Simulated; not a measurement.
## Guessed and relaxed cells of Ni₃O₄

A trial structure of Ni₃O₄ was built thus: random cell by space group and Wyckoff sites (P4/mmm, No. 123). Lengths were set from tabulated atomic sizes, so they are only a guess.

start:

Space group P4/mmm (No. 123). a = 3.170 Å, b = 3.170 Å, c = 6.643 Å, α = 90.00°, β = 90.00°, γ = 90.00°
```tsv
atom	site	symmetry	x	y	z
Ni	2g	4mm	0.0000	0.0000	0.7051
Ni	1c	4/mmm	0.5000	0.5000	0.0000
O	2h	4mm	0.5000	0.5000	0.2746
O	2f	mmm.	0.0000	0.5000	0.0000
```

Method: DFT PBE, scalar-relativistic, plane waves, PAW. Cutoff 420 eV, Gaussian smearing, Γ-centred meshes. Cell and atoms relax first on a coarse mesh and then on a finer one. In between, the cell is made exact in the group found at 0.06 Å. In metals the finer mesh still leaves noise of several meV/atom or more. The steps can't lower the symmetry of their start. Collinear spin, starting moments Ni 2.0 (×3) μB.

end:

Space group P4/mmm (No. 123). a = 3.462 Å, b = 3.462 Å, c = 6.345 Å, α = 90.00°, β = 90.00°, γ = 90.00°
| atom | site | symmetry | x | y | z |
| --- | --- | --- | --- | --- | --- |
| Ni | 2g | 4mm | 0.0000 | 0.0000 | 0.7011 |
| Ni | 1c | 4/mmm | 0.5000 | 0.5000 | 0.0000 |
| O | 2h | 4mm | 0.5000 | 0.5000 | 0.3024 |
| O | 2f | mmm. | 0.0000 | 0.5000 | 0.0000 |

The symmetry stays P4/mmm (No. 123). The volume per atom grows by 13.9 %, from 9.5 to 10.9 Å³. The shortest distance goes from 1.59 Å (Ni–O) to 1.73 Å (Ni–O). The ratio c/a of the conventional cell changes by a factor of 0.87. The energy falls by about 0.30 eV/atom (the start's value is from the coarse mesh).

```json
{"Volume per atom": "10.87 Å³", "Density": "5.24 g/cm³", "Energy over the elements": "+0.23 eV/atom", "Gap on the 12×12×6 mesh of the 7-atom cell": "0 eV (a metal)", "Net moment per atom": "0.67 μB", "Moment by site": "Ni 1.4 (×2), 0.4; O 0.3 (×2), 0.4 (×2) μB"}
```

Energies over the elements count from the elements' standard structures at the same level (O₂ as a molecule), with no fitted energy shifts. The separate elements lie lower, so it is unstable against them.

The last run used collinear spin and Gaussian smearing of 0.10 eV. In such compounds of Ni a zero gap at this level may well be an artefact, since no Hubbard U is applied. The magnetic state reached may not be the lowest. A structure relaxed within its symmetry needn't be a true minimum. In all, the 3 runs took 26 min on 1 thread of Intel(R) Xeon(R) Processor @ 2.50GHz (Skylake/Cascade Lake), on a shared host. Another cell of Ni3O4 relaxed alike, in P6/mmm, lies 0.54 eV/atom lower, so this cell isn't the stable form at this level. Site moments count only spheres around the atoms; the net moment includes the space between them.
